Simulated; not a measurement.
MnF$_{2}$:
```
CELL_PARAMETERS angstrom
      4.91598     0.00000     0.00000
      0.00000     5.80131     0.00000
      0.00000     0.00000     5.31904
ATOMIC_POSITIONS crystal
  Mn 0.50000 0.83124 0.75000
  Mn 0.50000 0.16876 0.25000
  Mn 0.00000 0.66876 0.25000
  Mn 0.00000 0.33124 0.75000
  F  0.27221 0.88988 0.08102
  F  0.72779 0.11012 0.91898
  F  0.22779 0.61012 0.58102
  F  0.77221 0.38988 0.41898
  F  0.77221 0.61012 0.91898
  F  0.22779 0.38988 0.08102
  F  0.72779 0.88988 0.41898
  F  0.27221 0.11012 0.58102
```
The run is spin-polarised; directions of the spins, atom by atom: ↑ ↑ ↓ ↓ 0 0 0 0 0 0 0 0.

Relaxed with PBEsol. Special points in fractions of this cell's reciprocal vectors: Γ (0.000, 0.000, 0.000); Z (0.000, 0.500, 0.000); D (0.000, 0.500, 0.500); B (0.000, 0.000, 0.500); A (-0.500, 0.000, 0.500); E (-0.500, 0.500, 0.500); C2 (-0.500, 0.500, 0.000); Y2 (-0.500, 0.000, 0.000).

Question: List the band energies nearest the valence-band maximum at these points for DFT-PBEsol with PAW potentials.

Answer: In eV from the valence-band maximum; about four levels below and three above (degenerate sets whole), none deeper than 8.9 eV; points with the same levels are listed once.

```
k                       below                above
----  -----------------------  -------------------
Γ ↑   -0.48 -0.32 -0.18 -0.17       2.05 2.74 2.81
Z ↑   -0.44 -0.38 -0.13 -0.12       2.80 2.80 2.84
D ↑   -0.38 -0.38 -0.12 -0.12  2.70 2.70 2.87 2.87
B ↑   -0.50 -0.50 -0.04 -0.04  2.63 2.63 2.86 2.86
A ↑   -0.42 -0.42 -0.13 -0.13  2.69 2.69 2.89 2.89
E ↑   -0.55 -0.55 -0.11 -0.11  2.75 2.75 2.89 2.89
C2 ↑  -0.45 -0.41 -0.27 -0.08       2.81 2.81 2.86
Y2 ↑  -0.46 -0.29 -0.12 -0.05       2.77 2.80 2.81
```

Space group Pbcn. The first step of the workflow began from a Materials Project structure, measured or hypothetical; the Crystallography Open Database copy checked does not list it. COD files the formula under space group No. 136. Whether it is the stable phase at ambient conditions was not checked. The cell was relaxed with PBEsol under the symmetry of its start, as lowered by the spin order; its stability against distortions is not shown here. The final state is antiferromagnetic, chosen from 4 collinear starts compared on coarse meshes (ties went to the first, and starts can fall back to one state), not a proven ground state. No Hubbard U is applied. Point labels and valley counts follow the cell and symmetry of the run, lower than the named group.

Potentials: the earlier of the program's two PAW sets. The files were generated under PBE; for other functionals the program regenerates the frozen cores, and for LDA and PBEsol the local potential too.
